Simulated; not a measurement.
**EuIn (P4/mmm): ferro- and antiferromagnetic starts**

```
CELL_PARAMETERS angstrom
3.79456 3.79456 0.00000
0.00000 0.00000 4.30074
3.79456 -3.79456 0.00000
ATOMIC_POSITIONS crystal
Eu 0.00000 0.00000 0.00000
Eu 0.50000 0.00000 0.50000
In 0.50000 0.50000 0.00000
In 0.00000 0.50000 0.50000
```

The geometry is a structure from the Materials Project, repeated to hold the magnetic orders, held fixed and not relaxed.

Common settings: PBE, 7×8×7 k mesh, Fermi–Dirac smearing of 0.05 eV. PAW means the program on its default frozen-core files; LAPW is all-electron LAPW. Site moments are integrated in spheres about the atoms, whose radii differ between the methods. Start moments of the first PAW run (μB): Eu1 7, Eu2 7.

Energies count from the run that starts all moments parallel. Patterns list the atoms that start with 0.5 μB or more.

| start | ΔF PAW (meV/atom) | ΔF LAPW (meV/atom) | largest moment, PAW (μB) | M, PAW (μB/cell) | order at the end, PAW | P, PAW (GPa) |
| --- | --- | --- | --- | --- | --- | --- |
| Eu1↑, Eu2↑ | 0.0 | 0.0 | 6.84 | 14.12 | kept | -0.3 |
| Eu1↑, Eu2↓ | -1.4 | -1.4 | 6.83 | 0.00 | kept | -0.2 |
| no spin polarisation | +3485.9 | – | 0.00 | 0.00 | – | -3.6 |

Task: Map the PAW energies of the orders that kept their pattern on E = −Σ J s_i s_j over ordered pairs, with couplings only between Eu atoms 3.79 Å apart. What J follows?

Result: Per Eu atom, ΔE = Σ J·(n_parallel state − n_order), where n is the mean of Σ s_i s_j over a shell: Eu1↑, Eu2↓ has ΔE = -2.7 meV and Δn = 8.0. This gives J(3.79 Å) = -0.34 meV, which fits exactly since there are as many orders as couplings. All other shells are lumped into these numbers, so they are effective couplings.

The lowest of these ends as follows. Site moments (μB): Eu1 6.83, Eu2 -6.83, In3 0.00, In4 0.00. Cell moment 0.00 μB. The next state lies within 2 meV per atom or changes place at zero smearing, so the order of the two isn't settled. Orders of other supercells weren't tried and can lie lower.

Without U a semilocal functional puts the f levels too near the Fermi level, which can change moments and the order of magnetic states; site and cell moments are spin moments. Spin–orbit coupling is left out although heavy atoms are present. With open f shells a run can end in a state that isn't the lowest. The magnetic state is the one that this cell and start allow. It needn't be the compound's measured order, which may need a larger cell or be absent.

Cost: 5 timed runs behind this (inputs of 4 atoms) needed 9.8 to 74 s of wall time each (median 26 s), on 2 threads of Intel Xeon Platinum 8488C (Sapphire Rapids). Launch command: `dft run input.yaml --threads 2 --pin off --max-ram 6144MiB --backend cpu --events-out ev --progress --plain --runs-dir out`. The hosts were shared, so the times are rough. The program was a development build.
